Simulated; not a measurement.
Consider the following.

Mg:
```cif
data_Mg2
_chemical_formula_sum 'Mg2'
_space_group_name_H-M_alt 'P63/mmc'
_space_group_IT_number 194
_space_group_name_Hall '-P 6c 2c'
_cell_length_a 3.18895
_cell_length_b 3.18895
_cell_length_c 5.10776
_cell_angle_alpha 90.000
_cell_angle_beta 90.000
_cell_angle_gamma 120.000
loop_
_atom_site_label
_atom_site_type_symbol
_atom_site_symmetry_multiplicity
_atom_site_Wyckoff_symbol
_atom_site_fract_x
_atom_site_fract_y
_atom_site_fract_z
_atom_site_occupancy
Mg1 Mg 2 d 0.66667 0.33333 0.25000 1
```

This is the PBEsol-relaxed structure.

All from PBEsol in a plane-wave PAW code, unless another level is named. Predict the Young's modulus.

48.2 GPa.

What about the highest zone-centre frequency?

257 cm⁻¹.

Space group P6_3/mmc (hcp (Mg type)). Symmetry was held in the PBEsol relaxation; of distortions, only those at the zone centre were tested. As this level gives no gap, phonon frequencies hold no LO–TO term and depend on the k-mesh and smearing (Fermi–Dirac, 0.1 eV here). On the denser mesh and wider smearing of the elastic run this cell carries a stress of 0.5 GPa.

Potentials: the earlier of the program's two PAW sets. The files were generated under PBE; for other functionals the program regenerates the frozen cores, and for LDA and PBEsol the local potential too.
